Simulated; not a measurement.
Input:

Input:
```yaml
crystal:
  lattice:
    - [2.2175510794, 0.0, 0.0]
    - [-1.1087755397, 1.9204555689, 0.0]
    - [0.0, 0.0, 3.4910446764]
  atoms:
    - { symbol: Be, position: [0.3333333333, 0.6666666667, 0.75] }
    - { symbol: Be, position: [0.6666666667, 0.3333333333, 0.25] }
kpoints:
  mp_grid: { grid: [21, 21, 12] }
basis: { xc_grid: 2 }
hamiltonian:
  xc: pbe
  dispersion: d3bj
  pseudopotentials: { kind: paw }
scf:
  occupations: { method: gaussian, width: 0.1 }
relax:
  f_tol: 0.01
  max_steps: 60
  cell: { stress_tol: 0.03 }
output: { eigenvalues: true }
```

Output (shortened):

```
Pseudopotential: Be, paw, valence charge 2
Functional definition: PBE
Crystal: 2 atoms, lattice volume = 14.867 Å³
Basis set: ecut = 420 eV, 299 PW (Γ), exchange–correlation on 30×30×48 points (8 copies of the dense FFT grid, shifted against one another)
Bands: 6, of which v1, the nominal top of the filled ones, is band 2 counted from 1 (1 counted from 0)
Symmetry: 24 space group operations
Space group: P63/mmc (ITA 194), of the structure as read, at distance tolerance 2.5e-5 Å
k-points: 336 of 5292
SCF iter   1: F=—  HF=-186.257635 eV  |F-HF|=—  |Δ(HF+E_count)|=         —  Δρ=1.51e-3  dr2=2.27e-4  ethr=1.77e-3  ⟨swp⟩=5.4  Hψ=17469  notcnv=0
preconditioner: auto → none
SCF iter   2: F=—  HF=-186.257678 eV  |F-HF|=—  |Δ(HF+E_count)|=   4.27e-5  Δρ=9.36e-4  dr2=8.98e-5  ethr=5.67e-6  ⟨swp⟩=1.2  Hψ=4798  notcnv=0
SCF iter   3: F=—  HF=-186.257644 eV  |F-HF|=—  |Δ(HF+E_count)|=   3.33e-5  Δρ=2.92e-5  dr2=7.05e-8  ethr=2.24e-6  ⟨swp⟩=1.0  Hψ=2014  notcnv=0
iter 4 did not close the SCF: its close was put off for the readings that it lacked (scf_convergence_deferred on its scf_iter line)
SCF iter   4: F=-186.257644 eV  HF=-186.257644 eV  |F-HF|=7.66e-10  |Δ(HF+E_count)|=   3.91e-7  Δρ=5.16e-6  dr2=3.12e-9  ethr=1.76e-9  ⟨swp⟩=2.2  Hψ=2646  notcnv=0
iter 5 did not close the SCF: its close was put off for the readings that it lacked (scf_convergence_deferred on its scf_iter line)
SCF iter   5: F=-186.257644 eV  HF=-186.257644 eV  |F-HF|=8.53e-13  |Δ(HF+E_count)|=  6.79e-10  Δρ=4.37e-7  dr2=1.48e-11  ethr=7.81e-11  ⟨swp⟩=1.0  Hψ=2015  notcnv=0
SCF iter   6: F=-186.257644 eV  HF=-186.257644 eV  |F-HF|=1.14e-13  |Δ(HF+E_count)|=  2.73e-12  Δρ=3.38e-8  dr2=1.07e-13  ethr=1.00e-12  ⟨swp⟩=1.0  Hψ=5085  notcnv=0
SCF 1 converged in 6 iterations: F = -186.257644 eV  dr2 = 1.07e-13
relax step   1: F+E_penalty+E_count = -186.25764381 eV  Δ(F+E_penalty+E_count) = +0.000e0 eV  max|allowed force component| = 1.295e-16 eV/Å  Δτ_max = 0.0000 Å  P = -0.019 GPa  Ω = 14.867 Å³  (6 SCF iters, dr2 threshold 1.00e-7 eV, accepted)
Crystal: 2 atoms, lattice volume = 14.863 Å³
iter 1 solved again at ethr=2.02e-7 eV; its pass at ethr=3.10e-3 eV (dr2=8.08e-6 eV) is discarded
SCF iter   1: F=—  HF=-186.257842 eV  |F-HF|=—  |Δ(HF+E_count)|=         —  Δρ=2.79e-4  dr2=8.02e-6  ethr=2.02e-7  ⟨swp⟩=2.3  Hψ=19229  notcnv=0
preconditioner: auto → none
SCF iter   2: F=—  HF=-186.257846 eV  |F-HF|=—  |Δ(HF+E_count)|=   4.09e-6  Δρ=1.30e-4  dr2=1.71e-6  ethr=2.00e-7  ⟨swp⟩=1.0  Hψ=2016  notcnv=0
SCF iter   3: F=-186.257846 eV  HF=-186.257846 eV  |F-HF|=3.67e-10  |Δ(HF+E_count)|=   2.12e-7  Δρ=4.73e-6  dr2=1.70e-9  ethr=5.00e-9  ⟨swp⟩=2.2  Hψ=5803  notcnv=0
SCF 2 converged in 3 iterations: F = -186.257846 eV  dr2 = 1.70e-9
relax step   2: F+E_penalty+E_count = -186.25784551 eV  Δ(F+E_penalty+E_count) = -2.017e-4 eV  max|allowed force component| = 1.480e-16 eV/Å  Δτ_max = 0.0000 Å  P = -0.024 GPa  Ω = 14.863 Å³  energy of the carried Pulay correction = +3.605e-6 eV  (3 SCF …
Crystal: 2 atoms, lattice volume = 14.861 Å³
iter 1 solved again at ethr=6.01e-9 eV; its pass at ethr=3.10e-3 eV (dr2=2.40e-7 eV) is discarded
SCF iter   1: F=—  HF=-186.257844 eV  |F-HF|=—  |Δ(HF+E_count)|=         —  Δρ=4.95e-5  dr2=2.40e-7  ethr=6.01e-9  ⟨swp⟩=2.1  Hψ=19026  notcnv=0
preconditioner: auto → none
SCF iter   2: F=—  HF=-186.257850 eV  |F-HF|=—  |Δ(HF+E_count)|=   6.09e-6  Δρ=2.04e-5  dr2=4.12e-8  ethr=6.01e-9  ⟨swp⟩=2.0  Hψ=2606  notcnv=0
SCF iter   3: F=-186.257850 eV  HF=-186.257850 eV  |F-HF|=3.91e-11  |Δ(HF+E_count)|=   4.69e-9  Δρ=2.41e-6  dr2=4.90e-10  ethr=8.36e-10  ⟨swp⟩=3.0  Hψ=4377  notcnv=0
SCF 3 converged in 3 iterations: F = -186.257850 eV  dr2 = 4.90e-10
relax step   3: F+E_penalty+E_count = -186.25785008 eV  Δ(F+E_penalty+E_count) = -4.571e-6 eV  max|allowed force component| = 1.295e-16 eV/Å  Δτ_max = 0.0000 Å  P = -0.010 GPa  Ω = 14.861 Å³  energy of the carried Pulay correction = +4.605e-6 eV  (3 SCF …
Crystal: 2 atoms, lattice volume = 14.861 Å³
iter 1 solved again at ethr=1.08e-9 eV; its pass at ethr=3.10e-3 eV (dr2=4.31e-8 eV) is discarded
SCF iter   1: F=—  HF=-186.257840 eV  |F-HF|=—  |Δ(HF+E_count)|=         —  Δρ=7.32e-6  dr2=3.29e-9  ethr=1.08e-9  ⟨swp⟩=3.1  Hψ=23689  notcnv=0
preconditioner: auto → none
SCF iter   2: F=—  HF=-186.257846 eV  |F-HF|=—  |Δ(HF+E_count)|=   6.06e-6  Δρ=1.65e-6  dr2=6.14e-11  ethr=8.23e-11  ⟨swp⟩=2.0  Hψ=2698  notcnv=0
SCF iter   3: F=—  HF=-186.257846 eV  |F-HF|=—  |Δ(HF+E_count)|=  1.56e-10  Δρ=9.06e-7  dr2=1.75e-11  ethr=1.00e-12  ⟨swp⟩=4.2  Hψ=5606  notcnv=0
SCF iter   4: F=-186.257846 eV  HF=-186.257846 eV  |F-HF|=2.84e-14  |Δ(HF+E_count)|=  6.97e-11  Δρ=2.89e-8  dr2=7.30e-14  ethr=1.00e-12  ⟨swp⟩=4.0  Hψ=5061  notcnv=0
SCF 4 converged in 4 iterations: F = -186.257846 eV  dr2 = 7.30e-14
relax step   4: F+E_penalty+E_count = -186.25784613 eV  Δ(F+E_penalty+E_count) = +3.945e-6 eV  max|allowed force component| = 1.295e-16 eV/Å  Δτ_max = 0.0000 Å  P = -0.010 GPa  Ω = 14.861 Å³  stress off target by 1.05e-2 GPa  SCF on the basis re-selected at …
basis re-selected at this cell: Δ(F+E_penalty+E_count) = +3.945e-6 eV, ΔP =  0.000 GPa vs the last step
the relaxation is at rest under the 24 symmetry operations that the run kept from its start: a minimum is not shown …
SCF converged after 4 iterations
Stability not checked: this state was not tested for a lower state beside it, because too few of the mixer's solves of this state at the end of the SCF gave a …
Free energy (F): -186.257846 eV
Harris-Foulkes:  -186.257846 eV  (|F-HF|=2.84e-14)
Internal energy: -186.256438 eV  (E = F + TS)
E sigma→0 (E₀):  -186.257142 eV
Entropy (-TS):   -0.001408 eV (-0.704 meV/atom)
Fermi energy:    8.761724 eV
--- Per-component energies (eV) ---
  E_band       = 13.902941
  E_kinetic    = 43.784584
  E_local      = 6.183295  (includes V_loc(G=0)·N_el)
  E_nonlocal   = 9.163238
  E_hartree    = 0.086979
  E_xc         = -40.212919
  E_vxc        = -42.448848  (∫ρ·V_xc dr)
  E_paw        = -119.267409  (= ΣΔE_a)
  E_vpaw       = -2.953286  (= ΣTr[D̂ρ^β])
  E_aug_tail   = -0.000001  (compensation charges beyond the density's cutoff)
  E_ewald      = -85.236687
  E_disp       = -0.757518  (pairwise vdW)
  E_smearing   = -0.001408  (= −TS)
  E_closure    = 0.000000  (closes the sum)
  Σ components = -186.257846   (vs F -186.257846, Δ=0.00e0)
  [band-id]    e_kinetic+e_local+e_nonlocal+2·e_hartree+e_vxc+e_vpaw+e_augmentation_tail = 13.902941   (vs E_band 13.902941, Δ=-4.91e-9)
--- Forces (eV/Å), atoms counted from 1 ---
  atom   1  Be     0.00000000     0.00000000     0.00000000
  atom   2  Be     0.00000000     0.00000000     0.00000000
  max |Σ_I F_I| component: 3.70e-17 eV/Å
--- Stress (GPa, compression-positive) ---
       -0.009693       0.000000       0.000000
        0.000000      -0.009693       0.000000
        0.000000       0.000000      -0.010456
  P = ⅓ Tr σ = -0.0099 GPa (-0.099 kbar)
--- Band table (eV; the first three rows and the last of 336) ---
  k-point 0: bands = ["-2.9753", "4.0102", "9.9783", "25.5846", "25.5846", "28.5435"]
  k-point 1: bands = ["-2.9141", "3.6545", "10.4805", "25.6419", "25.6419", "28.5259"]
  k-point 2: bands = ["-2.7304", "2.8284", "11.7444", "25.8114", "25.8114", "28.4599"]
  k-point 335: bands = ["7.5347", "7.5347", "9.0563", "9.0563", "15.5460", "15.5460"]
--- Relaxed structure (3 steps of the walk, 3 accepted, 1 SCFs on fresh bases) ---
  F+E_penalty+E_count = -186.25784613 eV   max|allowed force component| = 1.295e-16 eV/Å   (the final SCF, on the basis selected at the relaxed cell)
  cell:  # Å, volume = 14.8609 Å³
    - [2.2142798418194074, 0.0, 0.0]
    - [-1.1071399209097037, 1.9176225941033949, 0.0]
    - [0.0, 0.0, 3.4998620458497873]
  atoms:
    - { symbol: Be, position: [0.33333333333333337, 0.6666666666666667, 0.75] }
    - { symbol: Be, position: [0.6666666666666667, 0.33333333333333337, 0.25] }
```

Cost: roughly 9 core-seconds on shared cores.

Space group P6_3/mmc (hcp (Mg type)). The PBE+D3(BJ) relaxation kept the symmetry of its start. The pairwise dispersion correction was not fitted to metals.

Potentials: the later of the program's two PAW sets.

The program is a plane-wave DFT code.
